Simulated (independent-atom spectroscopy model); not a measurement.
Simulated ion backscattering from a thin film (Rutherford cross sections with L'Ecuyer screening, mean atomic weights, no energy loss or resonances); ideal resolution, and atoms about as light as the ion give no peak. Conditions: 2.3 MeV ⁴He ions, scattering angle 120°.

Problem. Which composition gives this spectrum?

```csv
energy (keV),relative intensity
2047,100.0
2136,42.9
```

In this model the signal per atom, relative to the largest, is 0.467 for the peak at 2047, 1.00 for the peak at 2136.

A. Dy₇Rh₃
B. DyRh₅
C. Dy₃Rh
D. DyRh₂

Solution. B. Assignments: 2047 Rh, 2136 Dy. Intensity over signal per atom gives Rh 100.0/0.467 ≈ 210, Dy 42.9/1.00 ≈ 43, in the ratio 5 : 1.
